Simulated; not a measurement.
Consider the following.

SmS:
```yaml
crystal:
  lattice:
    - [0.00000, 2.92048, 2.92048]
    - [2.92048, 0.00000, 2.92048]
    - [2.92048, 2.92048, 0.00000]
  atoms:
    - { symbol: Sm, position: [0.50000, 0.50000, 0.50000] }
    - { symbol: S, position: [0.00000, 0.00000, 0.00000] }
```

This is the r²SCAN-relaxed structure.

All from r²SCAN (plane waves, PAW), unless another level is named. Give the electronic character.

metallic (no gap).

And the density of states at the Fermi level?

0.82 states/eV per atom (mean over ±0.08 eV).

Space group Fm-3m (rock salt). The workflow started from a Materials Project entry (that database holds measured and hypothetical structures alike); the Crystallography Open Database files this formula in space group No. 225, but the cells were not matched. Whether it is the stable phase at ambient conditions was not checked. The r²SCAN relaxation kept the symmetry of its start; whether a distortion lowers the energy is not shown. Magnetic state: the run started spin-polarised and ended ferromagnetic (5.89 μB per cell), the only order run, not a proven ground state. The cell computed holds one magnetic atom, so no antiferromagnetic order was within reach. Caveat: open 4f shells can settle in a state that is not the lowest. Other orbital occupations within this spin state were not tried. No Hubbard U is applied. Real SmS is a semiconductor at ambient pressure and turns metallic only under pressure, so the metallic result is a miss of this calculation; semilocal functionals without U often close gaps that involve 4f states. Spin–orbit coupling is left out wherever it is not named.

Potentials: the later of the program's two PAW sets.
